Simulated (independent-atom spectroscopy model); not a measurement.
## X-ray reflectivity of TiN / InP

Calculated: specular X-ray reflectivity by Parratt recursion with Névot-Croce roughness and Henke factors; no beam divergence or background; θ is the grazing angle of incidence, not 2θ. Photon energy 8047.8 eV; layers from the top.

```
layer  density (g/cm³)  thickness (nm)  roughness of its top (nm)
  TiN             4.65            3.59                       0.67
  InP             4.81       substrate                       0.64
```

```csv
θ (°),log₁₀ R
0.1,-0.02
0.15,-0.04
0.2,-0.06
0.25,-0.10
0.3,-0.34
0.35,-0.98
0.4,-1.37
0.45,-1.67
0.5,-1.92
0.55,-2.14
0.6,-2.34
0.65,-2.53
0.7,-2.71
0.75,-2.87
0.8,-3.03
0.85,-3.19
0.9,-3.34
0.95,-3.49
1,-3.63
1.05,-3.76
1.1,-3.89
1.15,-4.02
1.2,-4.14
1.25,-4.26
1.3,-4.38
1.35,-4.49
1.4,-4.60
1.45,-4.71
1.5,-4.82
1.55,-4.93
1.6,-5.04
1.65,-5.15
1.7,-5.27
1.75,-5.38
1.8,-5.50
1.85,-5.63
1.9,-5.75
1.95,-5.88
2,-6.01
2.05,-6.14
```

The reflectivity stays below one half from 0.3° on. Away from its ends the grid shows no minima deeper than 0.02 in log₁₀ R, and log₁₀ R is -6.1 at 2.05°.
